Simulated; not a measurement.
Input:

Input:
```yaml
crystal:
  lattice:
    - [-1.6192037041, 1.6192037041, 2.5024200673]
    - [1.6192037041, -1.6192037041, 2.5024200673]
    - [1.6192037041, 1.6192037041, -2.5024200673]
  atoms:
    - { symbol: In, position: [0.0, 0.0, 0.0] }
kpoints:
  mp_grid: { grid: [18, 18, 18] }
hamiltonian:
  xc: r2scan
  pseudopotentials: { kind: paw }
scf:
  occupations: { method: gaussian, width: 0.1 }
relax:
  f_tol: 0.01
  max_steps: 60
  cell: { stress_tol: 0.008 }
output: { eigenvalues: true }
```

Output (shortened):

```
Pseudopotential: In, paw, valence charge 13
Functional definition: r2SCAN
Crystal: 1 atoms, lattice volume = 26.244 Å³
Basis set: ecut = 500 eV, 649 PW (Γ), exchange–correlation on 100×100×100 points (64 copies of the dense FFT grid, shifted against one another)
Bands: 11, of which v1, the nominal top of the filled ones, is band 7 counted from 1 (6 counted from 0)
Symmetry: 16 space group operations
Space group: I4/mmm (ITA 139), of the structure as read, at distance tolerance 3.0e-5 Å
k-points: 480 of 5832
SCF iter   1: F=—  HF=-5611.816347 eV  |F-HF|=—  |Δ(HF+E_count)|=         —  Δρ=8.05e-3  dr2=8.78e-3  dr2_τ=1.28e-3  ethr=1.77e-3  ⟨swp⟩=5.0  Hψ=32146  notcnv=0
preconditioner: auto → none
SCF iter   2: F=—  HF=-5611.820265 eV  |F-HF|=—  |Δ(HF+E_count)|=   3.92e-3  Δρ=3.64e-3  dr2=1.79e-3  dr2_τ=8.04e-5  ethr=6.75e-5  ⟨swp⟩=3.0  Hψ=14070  notcnv=0  defer=223
SCF iter   3: F=—  HF=-5611.820265 eV  |F-HF|=—  |Δ(HF+E_count)|=   5.85e-7  Δρ=4.68e-4  dr2=3.02e-5  dr2_τ=1.25e-6  ethr=1.38e-5  ⟨swp⟩=3.0  Hψ=8156  notcnv=0  defer=223
SCF iter   4: F=—  HF=-5611.820286 eV  |F-HF|=—  |Δ(HF+E_count)|=   2.10e-5  Δρ=4.14e-5  dr2=3.32e-7  dr2_τ=6.80e-8  ethr=2.32e-7  ⟨swp⟩=2.0  Hψ=5776  notcnv=0  defer=223
iter 5 did not close the SCF: its close was put off for the readings that it lacked (scf_convergence_deferred on its scf_iter line)
SCF iter   5: F=-5611.820287 eV  HF=-5611.820287 eV  |F-HF|=4.93e-8  |Δ(HF+E_count)|=   7.43e-7  Δρ=1.91e-5  dr2=5.29e-8  dr2_τ=3.06e-9  ethr=2.55e-9  ⟨swp⟩=2.2  Hψ=7795  notcnv=0  defer=223
SCF iter   6: F=-5611.820287 eV  HF=-5611.820287 eV  |F-HF|=3.15e-9  |Δ(HF+E_count)|=   6.98e-8  Δρ=3.04e-6  dr2=2.82e-9  dr2_τ=5.42e-11  ethr=4.07e-10  ⟨swp⟩=5.5  Hψ=27888  notcnv=0
SCF 1 converged in 6 iterations: F = -5611.820287 eV  dr2 = 2.82e-9
relax step   1: F+E_penalty+E_count = -5611.82028718 eV  Δ(F+E_penalty+E_count) = +0.000e0 eV  max|allowed force component| = 0.000e0 eV/Å  Δτ_max = 0.0000 Å  P = -0.076 GPa  Ω = 26.244 Å³  (6 SCF iters, dr2 threshold 1.00e-7 eV, accepted)
Crystal: 1 atoms, lattice volume = 26.197 Å³
Basis set: ecut = 500 eV, 657 PW (Γ), exchange–correlation on 100×100×100 points (64 copies of the dense FFT grid, shifted against one another)
iter 1 solved again at ethr=1.04e-7 eV; its pass at ethr=3.10e-3 eV (dr2=1.35e-5 eV) is discarded
SCF iter   1: F=—  HF=-5611.820243 eV  |F-HF|=—  |Δ(HF+E_count)|=         —  Δρ=2.45e-4  dr2=2.12e-5  dr2_τ=1.56e-4  ethr=1.04e-7  ⟨swp⟩=3.0  Hψ=46195  notcnv=0
preconditioner: auto → none
SCF iter   2: F=—  HF=-5611.820638 eV  |F-HF|=—  |Δ(HF+E_count)|=   3.95e-4  Δρ=8.60e-5  dr2=9.00e-7  dr2_τ=5.86e-8  ethr=1.04e-7  ⟨swp⟩=2.1  Hψ=8453  notcnv=0
SCF iter   3: F=—  HF=-5611.820640 eV  |F-HF|=—  |Δ(HF+E_count)|=   1.16e-6  Δρ=4.96e-5  dr2=3.04e-7  dr2_τ=8.38e-9  ethr=7.69e-10  ⟨swp⟩=7.0  Hψ=29040  notcnv=0
SCF iter   4: F=-5611.820640 eV  HF=-5611.820640 eV  |F-HF|=1.38e-9  |Δ(HF+E_count)|=   4.71e-7  Δρ=2.78e-6  dr2=2.40e-9  dr2_τ=2.51e-11  ethr=7.69e-10  ⟨swp⟩=3.0  Hψ=20280  notcnv=0
SCF 2 converged in 4 iterations: F = -5611.820640 eV  dr2 = 2.40e-9
relax step   2: F+E_penalty+E_count = -5611.82063997 eV  Δ(F+E_penalty+E_count) = -3.528e-4 eV  max|allowed force component| = 0.000e0 eV/Å  Δτ_max = 0.0000 Å  P = -0.006 GPa  Ω = 26.197 Å³  energy of the carried Pulay correction = +5.344e-6 eV  (4 SCF iters, …
Crystal: 1 atoms, lattice volume = 26.237 Å³
iter 1 solved again at ethr=5.43e-7 eV; its pass at ethr=3.10e-3 eV (dr2=7.06e-5 eV) is discarded
SCF iter   1: F=—  HF=-5611.819677 eV  |F-HF|=—  |Δ(HF+E_count)|=         —  Δρ=4.46e-4  dr2=7.25e-5  dr2_τ=4.32e-4  ethr=5.43e-7  ⟨swp⟩=2.7  Hψ=47418  notcnv=0
preconditioner: auto → none
SCF iter   2: F=—  HF=-5611.820759 eV  |F-HF|=—  |Δ(HF+E_count)|=   1.08e-3  Δρ=1.41e-4  dr2=2.72e-6  dr2_τ=1.94e-7  ethr=5.43e-7  ⟨swp⟩=2.0  Hψ=8249  notcnv=0
SCF iter   3: F=—  HF=-5611.820763 eV  |F-HF|=—  |Δ(HF+E_count)|=   3.95e-6  Δρ=8.31e-5  dr2=9.72e-7  dr2_τ=2.31e-8  ethr=2.10e-8  ⟨swp⟩=2.0  Hψ=6013  notcnv=0
SCF iter   4: F=-5611.820765 eV  HF=-5611.820765 eV  |F-HF|=5.13e-9  |Δ(HF+E_count)|=   1.82e-6  Δρ=1.02e-5  dr2=2.50e-8  dr2_τ=4.50e-10  ethr=7.69e-10  ⟨swp⟩=4.2  Hψ=30308  notcnv=0
SCF 3 converged in 4 iterations: F = -5611.820765 eV  dr2 = 2.50e-8
relax step   3: F+E_penalty+E_count = -5611.82076504 eV  Δ(F+E_penalty+E_count) = -1.251e-4 eV  max|allowed force component| = 0.000e0 eV/Å  Δτ_max = 0.0000 Å  P = -0.050 GPa  Ω = 26.237 Å³  energy of the carried Pulay correction = -1.944e-9 eV  (4 SCF iters, …
Crystal: 1 atoms, lattice volume = 26.186 Å³
iter 1 solved again at ethr=2.11e-8 eV; its pass at ethr=3.10e-3 eV (dr2=2.74e-6 eV) is discarded
SCF iter   1: F=—  HF=-5611.820667 eV  |F-HF|=—  |Δ(HF+E_count)|=         —  Δρ=1.09e-4  dr2=4.34e-6  dr2_τ=4.21e-5  ethr=2.11e-8  ⟨swp⟩=3.0  Hψ=46068  notcnv=0
preconditioner: auto → none
SCF iter   2: F=—  HF=-5611.820796 eV  |F-HF|=—  |Δ(HF+E_count)|=   1.29e-4  Δρ=5.08e-5  dr2=3.86e-7  dr2_τ=1.27e-8  ethr=2.11e-8  ⟨swp⟩=2.1  Hψ=8407  notcnv=0
SCF iter   3: F=—  HF=-5611.820796 eV  |F-HF|=—  |Δ(HF+E_count)|=   3.78e-7  Δρ=3.03e-5  dr2=1.44e-7  dr2_τ=2.23e-9  ethr=3.21e-10  ⟨swp⟩=6.9  Hψ=28535  notcnv=0
SCF iter   4: F=-5611.820797 eV  HF=-5611.820797 eV  |F-HF|=1.19e-9  |Δ(HF+E_count)|=   2.03e-7  Δρ=3.96e-6  dr2=4.35e-9  dr2_τ=8.26e-11  ethr=3.21e-10  ⟨swp⟩=3.2  Hψ=20649  notcnv=0
SCF 4 converged in 4 iterations: F = -5611.820797 eV  dr2 = 4.35e-9
relax step   4: F+E_penalty+E_count = -5611.82079657 eV  Δ(F+E_penalty+E_count) = -3.153e-5 eV  max|allowed force component| = 0.000e0 eV/Å  Δτ_max = 0.0000 Å  P = +0.024 GPa  Ω = 26.186 Å³  energy of the carried Pulay correction = +6.233e-6 eV  (4 SCF iters, …
Crystal: 1 atoms, lattice volume = 26.204 Å³
iter 1 solved again at ethr=4.14e-10 eV; its pass at ethr=3.10e-3 eV (dr2=5.39e-8 eV) is discarded
SCF iter   1: F=—  HF=-5611.820788 eV  |F-HF|=—  |Δ(HF+E_count)|=         —  Δρ=1.88e-5  dr2=1.22e-7  dr2_τ=2.32e-6  ethr=4.14e-10  ⟨swp⟩=3.0  Hψ=46440  notcnv=0
preconditioner: auto → none
SCF iter   2: F=—  HF=-5611.820796 eV  |F-HF|=—  |Δ(HF+E_count)|=   7.77e-6  Δρ=1.19e-5  dr2=1.76e-8  dr2_τ=4.25e-10  ethr=4.14e-10  ⟨swp⟩=2.4  Hψ=8665  notcnv=0
SCF iter   3: F=—  HF=-5611.820796 eV  |F-HF|=—  |Δ(HF+E_count)|=   1.22e-8  Δρ=5.51e-6  dr2=4.23e-9  dr2_τ=1.09e-10  ethr=1.35e-10  ⟨swp⟩=2.1  Hψ=5993  notcnv=0
SCF iter   4: F=-5611.820796 eV  HF=-5611.820796 eV  |F-HF|=2.73e-12  |Δ(HF+E_count)|=   4.17e-9  Δρ=3.98e-7  dr2=5.13e-11  dr2_τ=2.42e-12  ethr=1.61e-11  ⟨swp⟩=5.3  Hψ=18282  notcnv=0
SCF 5 converged in 4 iterations: F = -5611.820796 eV  dr2 = 5.13e-11
relax step   5: F+E_penalty+E_count = -5611.82079574 eV  Δ(F+E_penalty+E_count) = +8.303e-7 eV  max|allowed force component| = 0.000e0 eV/Å  Δτ_max = 0.0000 Å  P = -0.005 GPa  Ω = 26.204 Å³  energy of the carried Pulay correction = +4.146e-6 eV  (4 SCF iters, …
Crystal: 1 atoms, lattice volume = 26.204 Å³
iter 1 solved again at ethr=1.54e-8 eV; its pass at ethr=3.10e-3 eV (dr2=2.00e-6 eV) is discarded
SCF iter   1: F=—  HF=-5611.820795 eV  |F-HF|=—  |Δ(HF+E_count)|=         —  Δρ=1.05e-5  dr2=3.49e-9  dr2_τ=3.26e-8  ethr=1.54e-8  ⟨swp⟩=3.0  Hψ=48208  notcnv=0
preconditioner: auto → none
SCF iter   2: F=—  HF=-5611.820794 eV  |F-HF|=—  |Δ(HF+E_count)|=   4.75e-7  Δρ=5.16e-6  dr2=8.19e-10  dr2_τ=7.59e-10  ethr=2.68e-11  ⟨swp⟩=2.0  Hψ=8419  notcnv=0
SCF iter   3: F=—  HF=-5611.820794 eV  |F-HF|=—  |Δ(HF+E_count)|=   1.06e-8  Δρ=3.06e-7  dr2=1.15e-11  dr2_τ=3.09e-12  ethr=6.30e-12  ⟨swp⟩=2.0  Hψ=8267  notcnv=0
SCF iter   4: F=—  HF=-5611.820794 eV  |F-HF|=—  |Δ(HF+E_count)|=  6.82e-11  Δρ=1.05e-7  dr2=6.66e-13  dr2_τ=4.37e-13  ethr=8.83e-14 (applied; sched 1.00e-12)  ⟨swp⟩=2.0  Hψ=8420  notcnv=0
SCF iter   5: F=-5611.820794 eV  HF=-5611.820794 eV  |F-HF|=0.00e0  |Δ(HF+E_count)|=  1.64e-11  Δρ=4.20e-8  dr2=1.49e-13  dr2_τ=5.65e-14  ethr=1.00e-12  ⟨swp⟩=4.8  Hψ=17396  notcnv=0
SCF 6 converged in 5 iterations: F = -5611.820794 eV  dr2 = 1.49e-13
relax step   6: F+E_penalty+E_count = -5611.82079447 eV  Δ(F+E_penalty+E_count) = +1.269e-6 eV  max|allowed force component| = 0.000e0 eV/Å  Δτ_max = 0.0000 Å  P = -0.006 GPa  Ω = 26.204 Å³  stress off target by 7.11e-3 GPa  SCF on the basis re-selected at …
basis re-selected at this cell: Δ(F+E_penalty+E_count) = +1.269e-6 eV, ΔP =  0.000 GPa vs the last step
SCF converged after 5 iterations
Stability not checked: this state was not tested for a lower state beside it, because too few of the mixer's solves of this state at the end of the SCF gave a …
Free energy (F): -5611.820794 eV
Harris-Foulkes:  -5611.820794 eV  (|F-HF|=0.00e0)
Internal energy: -5611.819169 eV  (E = F + TS)
E sigma→0 (E₀):  -5611.819982 eV
Entropy (-TS):   -0.001626 eV (-1.626 meV/atom)
Fermi energy:    10.194431 eV
--- Per-component energies (eV) ---
  E_band       = -31.244269
  E_kinetic    = 241.263434
  E_local      = -1078.540751  (includes V_loc(G=0)·N_el)
  E_nonlocal   = 366.583784
  E_hartree    = 423.820507
  E_xc         = -201.499450
  E_vxc        = -107.609901  (∫ρ·V_xc dr)
  E_paw        = -4181.540359  (= ΣΔE_a)
  E_vpaw       = -308.227479  (= ΣTr[D̂ρ^β])
  E_aug_tail   = 0.000008  (compensation charges beyond the density's cutoff)
  E_vtau       = 7.645628  (kinetic-family band-sum trace: ∫τ·v_τ [+ j·A + Jᵃ·Aᵃ] dr)
  E_ewald      = -1182.871887
  E_core_change = 0.965546  (= ΣΔE_core)
  E_smearing   = -0.001626  (= −TS)
  E_closure    = 0.000000  (closes the sum)
  Σ components = -5611.820794   (vs F -5611.820794, Δ=0.00e0)
  [band-id]    e_kinetic+e_local+e_nonlocal+2·e_hartree+e_vxc+e_vpaw+e_augmentation_tail+e_vtau = -31.244264   (vs E_band -31.244269, Δ=4.88e-6)
--- Forces (eV/Å), atoms counted from 1 ---
  atom   1  In     0.00000000     0.00000000     0.00000000
  max |Σ_I F_I| component: 0.0 eV/Å
--- Stress (GPa, compression-positive) ---
       -0.007108       0.000000       0.000000
        0.000000      -0.007108       0.000000
        0.000000       0.000000      -0.002504
  P = ⅓ Tr σ = -0.0056 GPa (-0.056 kbar)
--- Band table (eV; the first three rows and the last of 480) ---
  k-point 0: bands = ["-5.1966", "-5.0374", "-5.0374", "-5.0000", "-4.8395", "0.1654", "21.3223", "21.3223", "21.5940", "22.3802", "24.6638"]
  k-point 1: bands = ["-5.1812", "-5.0453", "-5.0302", "-4.9951", "-4.8463", "0.2667", "20.6038", "20.9132", "20.9577", "21.8623", "25.4684"]
  k-point 2: bands = ["-5.1363", "-5.0683", "-5.0091", "-4.9831", "-4.8653", "0.5720", "19.2864", "19.6575", "20.1211", "20.9563", "25.8687"]
  k-point 479: bands = ["-5.3665", "-5.2243", "-4.7477", "-4.7272", "-4.7272", "6.8633", "7.1379", "15.4816", "15.4816", "18.8726", "19.4230"]
--- Relaxed structure (5 steps of the walk, 5 accepted, 1 SCFs on fresh bases) ---
  F+E_penalty+E_count = -5611.82079447 eV   max|allowed force component| = 0.000e0 eV/Å   (the final SCF, on the basis selected at the relaxed cell)
  cell:  # Å, volume = 26.2037 Å³
    - [-1.6104267952814184, 1.6104267952814184, 2.5259288505305655]
    - [1.6104267952814184, -1.6104267952814184, 2.5259288505305655]
    - [1.6104267952814184, 1.6104267952814184, -2.5259288505305655]
  atoms:
    - { symbol: In, position: [0.0, 0.0, 0.0] }
```

Cost: about 100 core-seconds (a rough figure) on shared cores.

The r²SCAN relaxation kept the symmetry of its start. Spin–orbit coupling is left out wherever it is not named.

Potentials: the later of the program's two PAW sets.

The program is a plane-wave DFT code.
